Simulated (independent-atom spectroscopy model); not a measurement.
Calculated thin-foil intensities (RBEB ionisation, xraylib yields and rates) for an ideal detector. Only a fixed set of main lines is modelled (Kα, Kβ; from Sc Lℓ, Lη, Lα, Lβ1-4,6,15, Lγ1-3; from Gd Mα and Mβ, which are rough), and Siegbahn partners within 80 eV are merged at their weighted mean. Lines under 0.5 % are left out. Conditions: 300 keV beam, spectrum up to 20 keV.

Q: Every element of the compound shows at least one peak. Which elements are present, and in what ratio?

```
energy (keV)  relative intensity
       1.037                 2.3
       1.068                0.87
       1.188                46.5
       1.219                19.7
       1.291                 2.6
       2.377                 3.7
       2.519                 1.1
       2.696               100.0
       2.834                36.4
       2.906                 8.5
       2.923                0.69
       3.001                 6.7
       3.144                 2.5
       3.364                 1.5
       9.876                41.8
      10.980                 6.0
```

In this model the signal per atom, relative to the largest, is 0.930 for the peak at 1.188, 1.00 for the peak at 2.696.

A: GeRh₂. Assignments: 1.037 Ge Lℓ, 1.068 Ge Lη, 1.188 Ge Lα1,2, 1.219 Ge Lβ1, 1.291 Ge Lβ3,4, 2.377 Rh Lℓ, 2.519 Rh Lη, 2.696 Rh Lα1,2, 2.834 Rh Lβ1, 2.906 Rh Lβ3,4, 2.923 Rh Lβ6, 3.001 Rh Lβ2,15, 3.144 Rh Lγ1, 3.364 Rh Lγ2,3, 9.876 Ge Kα1,2, 10.980 Ge Kβ1,3. Intensity over signal per atom gives Ge 46.5/0.930 ≈ 50, Rh 100.0/1.00 ≈ 100, in the ratio 1 : 2.
